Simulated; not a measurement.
GePt:
```cif
data_GePt
_chemical_formula_sum 'Pt1 Ge1'
_space_group_name_H-M_alt 'P 1'
_space_group_IT_number 1
_cell_length_a 3.14250
_cell_length_b 3.14250
_cell_length_c 3.14250
_cell_angle_alpha 90.000
_cell_angle_beta 90.000
_cell_angle_gamma 90.000
loop_
_space_group_symop_operation_xyz
  'x, y, z'
loop_
_atom_site_label
_atom_site_type_symbol
_atom_site_fract_x
_atom_site_fract_y
_atom_site_fract_z
_atom_site_occupancy
Pt1 Pt 0.00000 0.00000 0.00000 1
Ge1 Ge 0.50000 0.50000 0.50000 1
```

Relaxed with PBEsol.

Q: Decompose the optical modes at the zone centre into irreducible representations, and say which are infrared and Raman allowed.

A: Point group m-3m: Γ_opt = T1u. Infrared: T1u. Raman: none.

Q: Assign frequencies (DFPT, the unnamed program at the PBEsol level (PAW)).

A: T1u 89 cm⁻¹.

Space group Pm-3m (CsCl type). The cell is a constructed one: a structure type filled with these elements; neither database checked (COD, Materials Project) lists it. COD files the formula under space group No. 62, so this cell is another polymorph or a model. Whether it is the stable phase at ambient conditions was not checked. The cell was relaxed with PBEsol under the symmetry of its start; of distortions, only those at the zone centre were tested. No spin polarisation was allowed. As this level gives no gap, phonon frequencies hold no LO–TO term and depend on the k-mesh and smearing (Fermi–Dirac, 0.1 eV here). Spin–orbit coupling is left out wherever it is not named.

Potentials: the earlier of the program's two PAW sets. The files were generated under PBE; for other functionals the program regenerates the frozen cores, and for LDA and PBEsol the local potential too.
